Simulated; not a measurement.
Input file for the program:

Input:
```yaml
crystal:
  lattice:
    - [3.7268674793, 0.0, 0.0]
    - [0.0, 3.7268674793, 0.0]
    - [0.0, 0.0, 3.7268674793]
  atoms:  # started spin-polarised (site moments not shown); ended ferromagnetic
    - { symbol: Mn, position: [0.5, 0.0, 0.5] }
    - { symbol: Mn, position: [0.0, 0.5, 0.5] }
    - { symbol: Mn, position: [0.5, 0.5, 0.0] }
    - { symbol: Zn, position: [0.0, 0.0, 0.0] }
    - { symbol: N, position: [0.5, 0.5, 0.5] }
kpoints:
  mp_grid: { grid: [11, 11, 11] }
  band_path:
    path:
      - [[0.0, 0.0, 0.0], [0.0, 0.5, 0.0], [0.5, 0.5, 0.0], [0.0, 0.0, 0.0], [0.5, 0.5, 0.5], [0.0, 0.5, 0.0]]  # Γ-X-M-Γ-R-X
      - [[0.5, 0.5, 0.5], [0.5, 0.5, 0.0]]  # R-M
    npoints: 18
basis: { xc_grid: 2 }
hamiltonian:
  xc: pbesol
  pseudopotentials: { kind: paw }
magnetization: { spin_polarized: true }
scf:
  n_extra_bands: 13
  convergence: { dr2_threshold: 0.0000000001 }
  occupations: { method: gaussian, width: 0.05 }
checkpoint: { write: metal.run }
output:
  forces: true
  stress: true
  eigenvalues: true
  cutoff_correction: 700 eV
  dos:
    e_range: [-15.0, 12.0]
    de: 0.05
    nscf_kmesh: { grid: [17, 17, 17] }
    projected: { site_lists: { cell: [Mn, N, Zn] } }
```

Output (shortened):

```
Pseudopotential: Mn, paw, valence charge 15
Pseudopotential: Zn, paw, valence charge 12
Pseudopotential: N, paw, valence charge 5
Functional definition: PBEsol
Crystal: 5 atoms, lattice volume = 51.764 Å³
Basis set: ecut = 420 eV, 1021 PW (Γ), exchange–correlation on 50×50×50 points (8 copies of the dense FFT grid, shifted against one another)
Bands: 44, of which v1, the nominal top of the filled ones, is band 31 counted from 1 (30 counted from 0)
Symmetry: 48 space group operations
Space group: Pm-3m (ITA 221), of the structure as read, at distance tolerance 3.7e-5 Å
k-points: 56 of 1331
SCF iter   1: F=—  HF=-15259.814420 eV  |F-HF|=—  |Δ(HF+E_count)|=         —  Δρ=4.55e-2 (↑4.55e-2 ↓3.59e-2)  dr2=2.03e0  dr2_m=2.93e-1  M=3.702 μB ∫|m|=3.962 μB  β_m=0.30  ethr=3.10e-3  ⟨swp⟩=5.5  Hψ=16898  notcnv=0  defer=17
Mixer restart at iter 1: flushing history
preconditioner: auto → Kerker (q_TF=auto, 2.812 Å⁻¹)
spin=Collinear: Kerker preconditioning applied to the charge; magnetization (m = ρ↑ − ρ↓) channel mixes plain (no charge-response kernel on spin).
SCF iter   2: F=—  HF=-15261.505294 eV  |F-HF|=—  |Δ(HF+E_count)|=    1.69e0  Δρ=3.11e-2 (↑3.11e-2 ↓1.94e-2)  dr2=5.23e-1  dr2_m=1.82e-1  M=3.811 μB ∫|m|=4.118 μB  β_m=0.44  ethr=3.10e-3  ⟨swp⟩=2.0  Hψ=6665  notcnv=0  defer=604
SCF iter   3: F=—  HF=-15265.466353 eV  |F-HF|=—  |Δ(HF+E_count)|=    3.96e0  Δρ=1.74e-2 (↑1.74e-2 ↓8.85e-3)  dr2=2.78e-1  dr2_m=4.19e-2  M=3.861 μB ∫|m|=4.210 μB  β_m=0.68  ethr=8.43e-4  ⟨swp⟩=2.9  Hψ=7979  notcnv=0  defer=604
SCF iter   4: F=—  HF=-15266.995310 eV  |F-HF|=—  |Δ(HF+E_count)|=    1.53e0  Δρ=1.37e-2 (↑1.37e-2 ↓7.02e-3)  dr2=3.02e-1  dr2_m=9.88e-3  M=3.887 μB ∫|m|=4.256 μB  β_m=0.84  ethr=4.48e-4  ⟨swp⟩=2.1  Hψ=6693  notcnv=0  defer=597
SCF iter   5: F=—  HF=-15267.130471 eV  |F-HF|=—  |Δ(HF+E_count)|=   1.35e-1  Δρ=2.44e-3 (↑2.44e-3 ↓2.21e-3)  dr2=1.82e-2  dr2_m=2.67e-4  M=3.816 μB ∫|m|=4.189 μB  β_m=0.92  ethr=4.48e-4  ⟨swp⟩=2.8  Hψ=7629  notcnv=0  defer=597
SCF iter   6: F=—  HF=-15267.124828 eV  |F-HF|=—  |Δ(HF+E_count)|=   5.64e-3  Δρ=1.21e-3 (↑1.21e-3 ↓5.23e-4)  dr2=1.99e-3  dr2_m=1.32e-4  M=3.815 μB ∫|m|=4.192 μB  β_m=0.90  ethr=2.94e-5  ⟨swp⟩=2.0  Hψ=8493  notcnv=0  defer=594
SCF iter   7: F=—  HF=-15267.124476 eV  |F-HF|=—  |Δ(HF+E_count)|=   3.52e-4  Δρ=6.06e-4 (↑5.05e-4 ↓6.06e-4)  dr2=4.10e-4  dr2_m=7.42e-6  M=3.812 μB ∫|m|=4.189 μB  β_m=0.71  ethr=3.22e-6  ⟨swp⟩=2.0  Hψ=7167  notcnv=0  defer=594
SCF iter   8: F=—  HF=-15267.124328 eV  |F-HF|=—  |Δ(HF+E_count)|=   1.48e-4  Δρ=1.79e-4 (↑1.79e-4 ↓1.41e-4)  dr2=2.98e-5  dr2_m=5.20e-6  M=3.813 μB ∫|m|=4.191 μB  β_m=0.85  ethr=6.61e-7  ⟨swp⟩=2.0  Hψ=6227  notcnv=0  defer=594
SCF iter  15: F=-15267.124433 eV  HF=-15267.124433 eV  |F-HF|=1.82e-12  |Δ(HF+E_count)|=  3.64e-12  Δρ=2.15e-8 (↑2.12e-8 ↓2.15e-8)  dr2=7.71e-13  dr2_m=4.01e-15  M=3.814 μB ∫|m|=4.191 μB  ethr=1.00e-12  ⟨swp⟩=7.5  Hψ=19679  notcnv=0
SCF 1 converged in 15 iterations: F = -15267.124433 eV  dr2 = 7.71e-13
NSCF: frozen V_eff on 110 k-points
NSCF: frozen V_eff on 165 k-points
SCF converged after 15 iterations
Magnetization: 3.8137 μB (32.9068 up, 29.0932 down)
Absolute magnetization: 4.1919 μB (∫|ρ↑−ρ↓|, with the PAW one-centre terms)
Spin contamination: 0.0404 ħ² per cell (⟨S²⟩ above its minimum at these occupations)
Per-site moments (μB) at R_I (Å): [(1.124641220136846, 0.768666417605625), (1.1246412201368468, 0.768666417605625), (1.1246412201368459, 0.768666417605625), (-0.023645136118847644, 1.087058472718616), (-0.08656762506923746, 0.768666417605625)]
Free energy (F): -15267.124433 eV
Harris-Foulkes:  -15267.124433 eV  (|F-HF|=1.82e-12)
Internal energy: -15267.120909 eV  (E = F + TS)
E sigma→0 (E₀):  -15267.122671 eV
Entropy (-TS):   -0.003524 eV (-0.705 meV/atom)
Estimated correction to a cutoff of 700 eV: -0.011379 eV
Fermi energy:    17.326027 eV
--- Per-component energies (eV) ---
  E_band       = -448.201127
  E_kinetic    = 1194.033860
  E_local      = -6755.799354  (includes V_loc(G=0)·N_el)
  E_nonlocal   = 1379.847440
  E_hartree    = 2801.640101
  E_xc         = -541.457467
  E_vxc        = -573.978300  (∫ρ·V_xc dr)
  E_paw        = -5716.590618  (= ΣΔE_a)
  E_vpaw       = -1295.584552  (= ΣTr[D̂ρ^β])
  E_aug_tail   = -0.000373  (compensation charges beyond the density's cutoff)
  E_ewald      = -7630.128904
  E_core_change = 1.334405  (= ΣΔE_core)
  E_smearing   = -0.003524  (= −TS)
  E_closure    =  0.000000  (closes the sum)
  Σ components = -15267.124433   (vs F -15267.124433, Δ=0.00e0)
  [band-id]    e_kinetic+e_local+e_nonlocal+2·e_hartree+e_vxc+e_vpaw+e_augmentation_tail = -448.201076   (vs E_band -448.201127, Δ=5.11e-5)
--- Forces (eV/Å), atoms counted from 1 ---
  atom   1  Mn     0.00000000     0.00000000     0.00000000
  atom   2  Mn     0.00000000     0.00000000     0.00000000
  atom   3  Mn     0.00000000     0.00000000     0.00000000
  atom   4  Zn     0.00000000     0.00000000     0.00000000
  atom   5  N      0.00000000     0.00000000     0.00000000
  max |Σ_I F_I| component: 0.0 eV/Å
--- Stress (GPa, compression-positive) ---
       -0.015879       0.000000       0.000000
        0.000000      -0.015879       0.000000
        0.000000       0.000000      -0.015879
  P = ⅓ Tr σ = -0.0159 GPa (-0.159 kbar)
--- Band table (eV; the first three rows and the last of 112) ---
  k-point 0 ↑: bands = ["-62.3579", "-62.2771", "-62.2771", "-31.4787", "-31.4787", "-31.4787", "-31.0932", "-31.0932", "-31.0932", "-31.0719", "-31.0719", "-31.0719", "-0.6820", "9.2262", "10.1221", "10.1221", "10.3019", "10.3019", "10.3019", "12.2336", …
  k-point 1 ↑: bands = ["-62.3564", "-62.2785", "-62.2770", "-31.4763", "-31.4763", "-31.4747", "-31.0943", "-31.0943", "-31.0936", "-31.0770", "-31.0733", "-31.0733", "-0.6324", "9.2839", "10.1351", "10.1410", "10.3003", "10.3003", "10.3082", "11.9628", …
  k-point 2 ↑: bands = ["-62.3522", "-62.2827", "-62.2770", "-31.4696", "-31.4696", "-31.4633", "-31.0979", "-31.0979", "-31.0944", "-31.0914", "-31.0765", "-31.0765", "-0.4947", "9.4051", "10.1699", "10.2087", "10.2945", "10.2945", "10.3251", "11.3826", …
  k-point 55 ↓: bands = ["-60.8801", "-60.8783", "-60.8783", "-30.6538", "-30.1543", "-30.1543", "-29.7092", "-29.7083", "-29.7083", "-29.4494", "-29.4494", "-29.4486", "1.4072", "8.7291", "8.7291", "8.7505", "10.5345", "10.5509", "10.5509", "10.6192", …
```

Cost: around 90 core-seconds (rough) on shared cores.

The workflow started from a Materials Project entry (that database holds measured and hypothetical structures alike); the Crystallography Open Database files this formula in space group No. 221, but the cells were not matched. Its standing as an ambient phase is unchecked. The PBEsol relaxation kept the symmetry of its start; its stability against distortions is not shown here. Magnetic state: ferromagnetic, chosen from 4 collinear starts compared on coarse meshes (ties went to the first, and starts can fall back to one state), not a proven ground state. No Hubbard U is applied.

Potentials: the later of the program's two PAW sets.

The program is a plane-wave DFT code.
